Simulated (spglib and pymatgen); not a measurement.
# TaP: one structure

TaP: tetragonal, a = 3.3250 Å, b = 3.3250 Å, c = 11.4014 Å, α = 90.00°, β = 90.00°, γ = 90.00°.

Question: Compute d for (1 -1 0) and (131) and their interplanar angle.

Answer: d(1 -1 0) = 2.351 Å, d(131) = 1.047 Å, angle between normals 116.4°; both lie in the zone [-1 -1 4].

Question: Give the spacings of the planes (1 -2 1) and (-1 -2 3) and the angle between them.

Answer: d(1 -2 1) = 1.474 Å, d(-1 -2 3) = 1.385 Å, angle between normals 53.0°; both lie in the zone [-1 -1 -1].

Question: Give the spacings of the planes (021) and (3 -2 1) and the angle between them.

Answer: d(021) = 1.645 Å, d(3 -2 1) = 0.919 Å, angle between normals 122.4°; both lie in the zone [4 3 -6].

Coordinates from mp-1067587 of the Materials Project (computed, not measured). Worked out with spglib and pymatgen to 0.01 Å.
